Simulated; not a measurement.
LaN in space group P6_3mc (No. 186; La on 2b, N on 2b) under volume change, DFT-LDA with PAW potentials, shape and atoms relaxed at each volume.

| V (Å³/atom) | E − E(relaxed) (meV/atom) | P (GPa) | gap on the k-mesh (eV) |
|---|---|---|---|
| 18.952 | 58.7 | 11.14 | 0.82 |
| 19.577 | 24.2 | 6.68 | 0.90 |
| 20.202 | 5.6 | 2.99 | 0.94 |
| 20.827 | 0.0 | 0.00 | 0.95 |
| 21.451 | 5.0 | -2.52 | 0.96 |
| 22.076 | … | … | … |
| 22.701 | … | … | … |

**Question.** Fill in the missing entries.

**Answer.** 
- 22.701, E − E(relaxed) (meV/atom): 41.8
- 22.701, P (GPa): -6.81
- 22.701, gap on the k-mesh (eV): 0.99
- 22.076, E − E(relaxed) (meV/atom): 19.2
- 22.076, P (GPa): -4.76
- 22.076, gap on the k-mesh (eV): 0.97

**Question.** What does a third-order Birch–Murnaghan fit give for V₀, B₀ and B′?

**Answer.** V₀ = 20.82 Å³/atom, B₀ = 94.7 GPa, B′ = 4.6.

**Question.** How does the gap respond to volume over the whole range?

**Answer.** A straight line through all seven volumes gives dE_g/d ln V ≈ 0.8 eV (for the gap sampled on this mesh). The response is uneven: the gap changes much faster under strong compression than near equilibrium, where it is nearly flat.

The first step of the workflow began from a Materials Project structure, measured or hypothetical; the Crystallography Open Database copy checked does not list it. COD files the formula under space group No. 225, so this cell is another polymorph or a model. Its standing as an ambient phase is unchecked. Symmetry was held in the LDA relaxation; phonons on a q-mesh show no instability. Spin–orbit coupling is left out wherever it is not named.

Potentials: the later of the program's two PAW sets.
